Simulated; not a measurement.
# Ga3BAs4 and its competing phases

Computed with DFT PBE, scalar-relativistic, plane waves, PAW. All cells share a 420 eV cutoff and Γ-centred k meshes spaced about 0.3 Å⁻¹ or finer (0.25 for metals, 2π included). No spin polarisation.

Formation energies are uncorrected and refer to the elements' standard structures at the same level.

All energies are static (0 K, no zero-point motion). The reference form of As is held partly by dispersion forces, which this level lacks.

The competitors are the elements and 4 reference phases of this chemical system (from databases or known types: B6As, BAs, Ga3As, GaAs), relaxed at the same level; other known phases may be missing.

The candidate was reached from: a cell proposed by chemical analogy.

```cif
data_structure
_symmetry_space_group_name_H-M 'P 1'
_symmetry_Int_Tables_number 1
_cell_length_a 7.7536
_cell_length_b 6.7115
_cell_length_c 6.4025
_cell_angle_alpha 90.000
_cell_angle_beta 90.000
_cell_angle_gamma 90.000
_cell_volume 333.18
loop_
_atom_site_label
_atom_site_type_symbol
_atom_site_fract_x
_atom_site_fract_y
_atom_site_fract_z
_atom_site_occupancy
Ga1 Ga 0.74761 0.67331 0.49976 1
Ga2 Ga 0.25239 0.67331 0.49976 1
Ga3 Ga 0.50000 0.84699 0.99827 1
Ga4 Ga 0.00000 0.15301 0.49827 1
Ga5 Ga 0.24761 0.32669 0.99976 1
Ga6 Ga 0.75239 0.32669 0.99976 1
B1 B 0.00000 0.82808 0.99742 1
B2 B 0.50000 0.17192 0.49742 1
As1 As 0.50000 0.87703 0.38698 1
As2 As 0.00000 0.82155 0.32888 1
As3 As 0.22303 0.67945 0.88697 1
As4 As 0.77697 0.67945 0.88697 1
As5 As 0.50000 0.17845 0.82888 1
As6 As 0.72303 0.32055 0.38697 1
As7 As 0.27697 0.32055 0.38697 1
As8 As 0.00000 0.12297 0.88698 1
```

The lowest competing mixture at this composition:

```csv
phase,space group,source,share of atoms,ΔE_f (eV/atom)
As,-,element,0.1042,-0.0010
B6As,R-3m (No. 166),Materials Project,0.1458,-0.174
GaAs,F-43m (No. 216),COD,0.7500,-0.352
```

The lowest database cell of As (-0.0010) lies slightly below the reference, hence the non-zero entry.

Task: What are the hull's energy here, the candidate's formation energy and its margin?

Result: The hull lies at -0.289 eV/atom, the weighted sum of the last column. The candidate has -0.200 eV/atom, which is 89 meV/atom above it (90 meV/atom from unrounded values). The candidate matches no cell in the subsets of the Crystallography Open Database and the Materials Project at hand. It is metastable at best. Phonons aren't part of this comparison.
